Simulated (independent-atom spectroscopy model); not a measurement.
Data sheet for Sc₄Co₇Ge₆ from an independent-atom model

Density 7.045 g/cm³ (from a DFT-relaxed cell); formula mass 1030 g/mol; mass fractions Sc 17.5 %, Co 40.1 %, Ge 42.4 %.

**Electron backscattering and penetration.** Simulated by single-scattering Monte Carlo in a thick homogeneous target (6000 tracks per energy, so values carry statistical noise): Dirac partial-wave elastic cross sections of free atoms and continuous slowing down by the Joy-Luo formula, without straggling or secondary electrons. Tracks are followed down to 3 % of the beam energy or 100 eV, whichever is larger.

Beam tilt 60° from the normal.

```tsv
beam (keV)	backscatter coefficient	mean exit energy / beam energy	depth holding 99 % of tracks (nm)	median deposition depth (nm)	radius holding 90 % of exits (nm)
2	0.47	0.73	31	7.1	20
3	0.48	0.73	56	13	36
7	0.49	0.76	210	53	140
```

**Microprobe k-ratios.** k-ratios are calculated against notional pure-element standards by Monte Carlo with 8000 tracks; absorption is included, secondary fluorescence is not, and H to Be give no line.

Beam 15 keV at normal incidence, take-off angle 40°.

```
 line  mass share (%)  k-ratio  k / mass fraction  escaping fraction  mean depth (nm)
Sc Kα            17.5    0.178               1.02               0.93              220
Co Kα            40.1    0.405               1.01               0.98              180
Ge Lα            42.4    0.246               0.58               0.43              260
```

Of two timed runs behind this (inputs of 17 atoms), the shorter needed 0.36 s of wall time and the longer 0.77 s, on one thread of Intel Xeon at 2.6 GHz (Ice Lake). The hosts were shared with other jobs, which can slow a run.
